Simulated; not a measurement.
# How far is this Al3Ag5 from the hull?

All numbers below come from DFT PBE, scalar-relativistic, plane waves, PAW. All cells share a 420 eV cutoff and Γ-centred k meshes spaced at most about 0.3 Å⁻¹ (about 0.25 or finer for metals, 2π included). No spin polarisation.

Energies over the elements count from the elements' standard structures at the same level, with no fitted energy shifts.

Temperature and zero-point effects are left out.

The competitors are the elements and 4 reference phases of this chemical system (from databases or known types: Al3Ag, AlAg, AlAg2, AlAg3), relaxed at the same level; other known phases may be missing.

The candidate was reached from: random cell.

```cif
data_structure
_symmetry_space_group_name_H-M 'P 1'
_symmetry_Int_Tables_number 1
_cell_length_a 5.3454
_cell_length_b 5.3454
_cell_length_c 7.2437
_cell_angle_alpha 90.000
_cell_angle_beta 90.000
_cell_angle_gamma 120.000
_cell_volume 179.24
loop_
_atom_site_label
_atom_site_type_symbol
_atom_site_fract_x
_atom_site_fract_y
_atom_site_fract_z
_atom_site_occupancy
Al1 Al 0.50000 0.00000 0.00000 1
Al2 Al 0.00000 0.50000 0.00000 1
Al3 Al 0.50000 0.50000 0.00000 1
Ag1 Ag 0.33333 0.66667 0.31230 1
Ag2 Ag 0.66667 0.33333 0.31230 1
Ag3 Ag 0.66667 0.33333 0.68770 1
Ag4 Ag 0.33333 0.66667 0.68770 1
Ag5 Ag 0.00000 0.00000 0.00000 1
```

The lowest competing mixture at this composition:

```
phase    space group             source  share of atoms  ΔE_f (eV/atom)
   Al              -            element          0.0625           0.000
AlAg2  Cmcm (No. 63)  Materials Project          0.9375          -0.083
```

Q: What are the hull's energy here, the candidate's formation energy and its margin?

A: The hull lies at -0.078 eV/atom, the weighted sum of the last column. The candidate has 0.221 eV/atom, which is 0.30 eV/atom above it. The candidate matches no cell in the subsets of the Crystallography Open Database and the Materials Project at hand. The margin is far too high for a likely synthesis.
